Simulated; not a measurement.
BaMoO3:
```yaml
crystal:
  lattice:
    - [4.05977, 0.00000, 0.00000]
    - [0.00000, 4.05977, 0.00000]
    - [0.00000, 0.00000, 4.05977]
  atoms:
    - { symbol: Ba, position: [0.50000, 0.50000, 0.50000] }
    - { symbol: Mo, position: [0.00000, 0.00000, 0.00000] }
    - { symbol: O, position: [0.00000, 0.50000, 0.00000] }
    - { symbol: O, position: [0.50000, 0.00000, 0.00000] }
    - { symbol: O, position: [0.00000, 0.00000, 0.50000] }
```

Relaxed with PBE. Special points in fractions of this cell's reciprocal vectors: Γ (0.000, 0.000, 0.000); X (0.000, 0.500, 0.000); M (0.500, 0.500, 0.000); R (0.500, 0.500, 0.500).

**Question.** List the band energies nearest the Fermi level at these points for DFT-PBE with PAW potentials.

**Answer.** In eV from the Fermi level; about four levels below and three above (degenerate sets whole), none deeper than 8.9 eV; points with the same levels are listed once.

```json
[
 {"k": "Γ", "below": "-3.42 -3.42 -3.42 -1.79 -1.79 -1.79", "above": "1.55 1.55 2.15 2.15"},
 {"k": "X", "below": "-4.91 -3.88 -3.88 -1.63", "above": "0.63 0.63 1.56"},
 {"k": "M", "below": "-4.65 -4.01 -4.01 -3.20", "above": "0.67 0.67 1.37"},
 {"k": "R", "below": "-5.87 -5.87 -5.87 -3.15 -3.15 -3.15", "above": "1.66 1.66 1.66"}
]
```

Space group Pm-3m (cubic perovskite). The workflow started from a Materials Project entry (that database holds measured and hypothetical structures alike); the Crystallography Open Database copy checked does not list it. Its standing as an ambient phase is unchecked. The PBE relaxation kept the symmetry of its start; of distortions, only those at the zone centre were tested. The run is not spin-polarised. No Hubbard U is applied. Spin–orbit coupling is left out wherever it is not named.

Potentials: the later of the program's two PAW sets.
